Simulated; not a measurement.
ZrO₂:
```xyz
24
Lattice="5.0713 0.0000 0.0000 0.0000 10.0443 0.0000 0.0000 0.0000 5.2486" Properties=species:S:1:pos:R:3 pbc="T T T"
Zr     3.8164     3.8638     5.0652
Zr     1.2549     6.1805     0.1834
Zr     3.7905     6.1805     2.4409
Zr     1.2808     3.8638     2.8077
Zr     1.2808     1.1584     0.1834
Zr     3.7905     8.8859     5.0652
Zr     1.2549     8.8859     2.8077
Zr     3.8164     1.1584     2.4409
O      3.1844     2.9141     3.2801
O      1.8869     7.1301     1.9684
O      4.4226     7.1301     0.6558
O      0.6487     2.9141     4.5927
O      0.6487     2.1080     1.9684
O      4.4226     7.9363     3.2801
O      1.8869     7.9363     4.5927
O      3.1844     2.1080     0.6558
O      5.0596     4.7955     1.3710
O      0.0117     5.2488     3.8775
O      2.5473     5.2488     3.9953
O      2.5240     4.7955     1.2532
O      2.5240     0.2267     3.8775
O      2.5473     9.8176     1.3710
O      0.0117     9.8176     1.2532
O      5.0596     0.2267     3.9953
```

Relaxed with PBEsol. Special points in fractions of this cell's reciprocal vectors: Γ (0.000, 0.000, 0.000); X (0.500, 0.000, 0.000); S (0.500, 0.500, 0.000); Y (0.000, 0.500, 0.000); Z (0.000, 0.000, 0.500); U (0.500, 0.000, 0.500); R (0.500, 0.500, 0.500); T (0.000, 0.500, 0.500).

Problem. List the band energies nearest the valence-band maximum at these points for the unnamed program at the PBEsol level (PAW).

Solution. In eV from the valence-band maximum; about four levels below and three above (degenerate sets whole), none deeper than 8.9 eV; points with the same levels are listed once.

```json
[
 {"k": "Γ", "below": "-0.19 -0.11 -0.02 -0.01", "above": "3.87 4.41 4.49"},
 {"k": "X", "below": "-0.21 -0.21 -0.16 -0.16", "above": "3.81 3.81 4.50 4.50"},
 {"k": "S", "below": "-0.23 -0.23 -0.23 -0.23", "above": "4.09 4.09 4.09 4.09"},
 {"k": "Y", "below": "-0.11 -0.11 -0.05 -0.05", "above": "4.15 4.15 4.32 4.32"},
 {"k": "Z", "below": "-0.38 -0.38 -0.28 -0.28", "above": "4.34 4.34 4.65 4.65"},
 {"k": "U", "below": "-0.49 -0.49 -0.49 -0.49", "above": "4.14 4.14 4.14 4.14"},
 {"k": "R", "below": "-0.61 -0.61 -0.61 -0.61", "above": "4.31 4.31 4.31 4.31"},
 {"k": "T", "below": "-0.40 -0.40 -0.40 -0.40", "above": "4.38 4.38 4.38 4.38"}
]
```

Space group Pbca. The first step of the workflow began from a Materials Project structure, measured or hypothetical; the Crystallography Open Database copy checked does not list it. It is not the phase usual at ambient conditions (space group No. 14). The cell was relaxed with PBEsol under the symmetry of its start; its stability against distortions is not shown here. The run is not spin-polarised. Spin–orbit coupling is left out wherever it is not named.

Potentials: the earlier of the program's two PAW sets. The files were generated under PBE; for other functionals the program regenerates the frozen cores, and for LDA and PBEsol the local potential too.
